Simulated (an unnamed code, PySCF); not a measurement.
**H4P2 (SMILES PP): values from several kinds of calculation**

**Molecular properties.** Highest occupied level: -5.87 eV (PBE/def2-TZVPD, PySCF) [1]. Highest occupied level: -5.86 eV (PBE/def2-TZVPD, PySCF) [2]. Highest occupied level: -6.91 eV (PBE0/def2-TZVPD, PySCF) [2]. Highest occupied level: -9.14 eV (ωB97X/def2-TZVPD, PySCF) [1]. Orbital gap: 4.60 eV (PBE/def2-TZVPD, PySCF) [1]. Orbital gap: 4.63 eV (PBE/def2-TZVPD, PySCF) [2]. Orbital gap: 6.50 eV (PBE0/def2-TZVPD, PySCF) [2]. Orbital gap: 10.61 eV (ωB97X/def2-TZVPD, PySCF) [1]. Atomisation energy: 370.0 kcal/mol (CCSD(T)/CBS(cc-pV(Q+d)Z,cc-pV(5+d)Z) + [CCSDT(Q) - CCSD(T)]/cc-pV(T+d)Z + core + X2C, the unnamed code) [3]. Atomisation energy De: 370.3 kcal/mol (CCSD(T)/CBS(cc-pV(T+d)Z,cc-pV(Q+d)Z), the unnamed code) [4]. Vertical ionisation energy (to the doublet): 9.28 eV (RI-MP2/CBS(aug-cc-pV(T+d)Z,aug-cc-pV(Q+d)Z)+[CCSD(T)-MP2]/aug-cc-pV(T+d)Z, the unnamed code) [4].

[1] gas phase, anti conformer (C2h), geometry B3LYP-D3(BJ)/def2-TZVP. [2] gas phase, anti conformer (C2h), geometry TPSSh-D3(BJ)/def2-TZVP. [3] gauche conformer (C2), electronic, to ground-state atoms. No spin-orbit coupling. [4] gauche conformer (C2), geometry B3LYP-D3(BJ)/def2-TZVP (unnamed code). Frozen core, no spin-orbit coupling.

Levels and conformers differ between rows, so values are not all on one footing.
